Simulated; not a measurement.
## Coordination and 209Bi quadrupole coupling in Bi₈Te₉

Cell: a Materials Project structure (computed, not necessarily an observed phase), taken as it stands.

```cif
data_Bi8Te9
_symmetry_space_group_name_H-M 'R-3m:H'
_symmetry_Int_Tables_number 166
_cell_length_a 4.4829
_cell_length_b 4.4829
_cell_length_c 104.6882
_cell_angle_alpha 90.000
_cell_angle_beta 90.000
_cell_angle_gamma 120.000
loop_
_atom_site_label
_atom_site_type_symbol
_atom_site_symmetry_multiplicity
_atom_site_Wyckoff_symbol
_atom_site_fract_x
_atom_site_fract_y
_atom_site_fract_z
Bi1 Bi 6 c 0.0000 0.0000 0.8254
Bi2 Bi 6 c 0.0000 0.0000 0.1176
Bi3 Bi 6 c 0.0000 0.0000 0.6475
Bi4 Bi 6 c 0.0000 0.0000 0.5879
Te9 Te 6 c 0.0000 0.0000 0.7021
Te10 Te 6 c 0.0000 0.0000 0.5326
Te11 Te 6 c 0.0000 0.0000 0.9374
Te14 Te 6 c 0.0000 0.0000 0.7651
Te15 Te 3 a 0.0000 0.0000 0.0000
```

One atom of each set is listed; the run and its k-mesh use a cell of 17 atoms with edges of 34.99, 34.99, 34.99 Å.

The numbers come from a DFT calculation (r2SCAN, plane waves and PAW, scalar-relativistic, 500 eV cutoff, Γ-centred 9×9×9 k-points, Fermi–Dirac smearing 0.05 eV).

Q(209Bi) = -516.0 mb.

(1) Order the Bi environments from the weakest to the strongest quadrupole coupling.
A. Bi3: 6 Te at 3.10–3.27 Å
B. Bi2: 6 Te at 3.11–3.28 Å
C. Bi1: 3 Bi at 3.08 Å, 3 Te at 3.65 Å
D. Bi4: 6 Te at 3.10–3.30 Å

Results:

(1) D (3.70 MHz, η = 0.00), A (9.85 MHz, η = 0.00), B (28.7 MHz, η = 0.00), C (34.3 MHz, η = 0.00).

An axis of threefold or higher order runs through Bi4, Bi3, Bi2 and Bi1, so V_zz lies along it and η is zero.

With no gap above 0.1 eV, as in a metal, the gradients can converge slowly in k. Spin–orbit coupling is left out, which by the program's warning shifts gradients at and beside heavy atoms such as Bi by some per cent, and by up to a factor of two. Newer work puts Q(²⁰⁹Bi) near −420 mb, which would lower these couplings by about a fifth.

Cost: the run behind this (17 atoms in its input) took 46 min of wall time on 2 threads of Arm Neoverse N1, with a peak memory of 4.9 GiB. Launch command: `dft run input.yaml --threads 2 --pin off --max-ram 5120MiB --backend cpu --events-out ev --progress --plain --runs-dir out`. The host was shared with other jobs. The program was a development build.
